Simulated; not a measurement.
Values for one crystal, relaxed and computed with DFT-PBE with PAW potentials; other levels are named.

| Item | Value |
|---|---|
| Volume per atom | 34.77 Å³ |
| Band gap | 3.58 eV (direct) |
| Hole effective mass, band 2 of 3 at the edge | 1.7 along [100], 1.7 along [110], 3.7 along [111] (mₑ) |
| Bulk modulus (Birch–Murnaghan fit) | 15.1 GPa |
| Hole effective mass, band 3 of 3 at the edge | 0.39 along [100], 0.33 along [110], 0.31 along [111] (mₑ) |
| Electron effective mass | 0.27 mₑ (isotropic) |
| Valence-band maximum | at Γ |

Q: Which compound is it?
A) NaI, rock salt
B) BaO, rock salt
C) GaN, rock salt
D) GeSe, wurtzite

A: A, NaI, rock salt

Space group Fm-3m (rock salt). The cell was relaxed with PBE under the symmetry of its start. Spin–orbit coupling is left out wherever it is not named.

Potentials: the later of the program's two PAW sets.
